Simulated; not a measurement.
Cells of NiO relaxed with PBEsol (plane waves to 420 eV, PAW, scalar-relativistic), each with a space-group label. One label is wrong.

**A**, labelled R-3m (No. 166)
```yaml
crystal:
  lattice:
    - [5.52941, 0.00000, 0.00000]
    - [0.00000, 5.52941, 0.00000]
    - [0.00000, 0.00000, 2.82420]
  atoms:
    - { symbol: Ni, position: [0.85344, 0.14656, 0.50000] }
    - { symbol: Ni, position: [0.35344, 0.35344, 0.00000] }
    - { symbol: Ni, position: [0.64656, 0.64656, 0.00000] }
    - { symbol: Ni, position: [0.14656, 0.85344, 0.50000] }
    - { symbol: O, position: [0.80392, 0.80392, 0.50000] }
    - { symbol: O, position: [0.30392, 0.69608, 0.00000] }
    - { symbol: O, position: [0.69608, 0.30392, 0.00000] }
    - { symbol: O, position: [0.19608, 0.19608, 0.50000] }
```

**B**, labelled P6/mmm (No. 191)
```yaml
crystal:
  lattice:
    - [2.78629, 0.00000, 0.00000]
    - [-1.39315, 2.41300, 0.00000]
    - [0.00000, 0.00000, 3.33426]
  atoms:
    - { symbol: Ni, position: [0.00000, 0.00000, 0.50000] }
    - { symbol: O, position: [0.00000, 0.00000, 0.00000] }
```

**C**, labelled P4/nmm (No. 129)
```xyz
4
Lattice="3.6832 0.0000 0.0000 0.0000 3.6832 0.0000 0.0000 0.0000 2.9916" Properties=species:S:1:pos:R:3 pbc="T T T"
Ni     1.8416     0.0000     0.3897
Ni     0.0000     1.8416     2.6019
O      0.0000     0.0000     0.0000
O      1.8416     1.8416     0.0000
```

Which label is wrong, and what should it be (tolerance 0.01 Å)?

A: its symmetry is P4₂/mnm (No. 136), tP8, AFLOW prototype AB_tP8_136_g_f (as in BeO); a = 5.529 Å, b = 5.529 Å, c = 2.824 Å, α = 90.00°, β = 90.00°, γ = 90.00°.

Each run could gain symmetry but not lose that of its start, so entries can be saddle points. Known forms of NiO include space group No. 225. That form is not among the structures calculated here. All of these are generated cells (placed on structure types, drawn at random, substituted or restacked) that were not matched to a known phase here.

All three cells ended non-magnetic, having lost their starting moments; spin orders were not searched systematically. Real NiO is an antiferromagnetic insulator. The d or f electrons are treated with no Hubbard U. A magnetic insulating state can be missed without it.
